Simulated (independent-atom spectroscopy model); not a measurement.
# X-ray reflectivity of Hf / Ga₂O₃ / NiO / B₄C / GaN

Simulated: specular X-ray reflectivity by Parratt recursion with Névot-Croce roughness and Henke factors; no beam divergence or background; θ is the grazing angle of incidence, not 2θ. Photon energy 8047.8 eV; layers from the top.

```csv
layer,density (g/cm³),thickness (nm),roughness of its top (nm)
Hf,13.16,1.94,0.59
Ga₂O₃,5.61,3.72,0.65
NiO,6.64,4.9,0.19
B₄C,2.3,2.3,0.76
GaN,6.15,substrate,0.77
```

| θ (°) | log₁₀ R |
| --- | --- |
| 0.1 | -0.02 |
| 0.15 | -0.03 |
| 0.2 | -0.04 |
| 0.25 | -0.05 |
| 0.3 | -0.08 |
| 0.35 | -0.67 |
| 0.4 | -0.63 |
| 0.45 | -0.92 |
| 0.5 | -1.54 |
| 0.55 | -2.17 |
| 0.6 | -1.67 |
| 0.65 | -1.45 |
| 0.7 | -1.45 |
| 0.75 | -1.59 |
| 0.8 | -1.88 |
| 0.85 | -2.29 |
| 0.9 | -2.63 |
| 0.95 | -2.52 |
| 1 | -2.38 |
| 1.05 | -2.36 |
| 1.1 | -2.47 |
| 1.15 | -2.70 |
| 1.2 | -3.05 |
| 1.25 | -3.41 |
| 1.3 | -3.47 |
| 1.35 | -3.34 |
| 1.4 | -3.28 |
| 1.45 | -3.32 |
| 1.5 | -3.45 |
| 1.55 | -3.64 |
| 1.6 | -3.84 |
| 1.65 | -4.02 |
| 1.7 | -4.14 |
| 1.75 | -4.25 |
| 1.8 | -4.40 |
| 1.85 | -4.61 |
| 1.9 | -4.86 |
| 1.95 | -5.15 |
| 2 | -5.42 |
| 2.05 | -5.62 |

The reflectivity stays below one half from 0.35° on. Away from its ends the grid shows 4 minima deeper than 0.02 in log₁₀ R, and log₁₀ R is -5.6 at 2.05°.
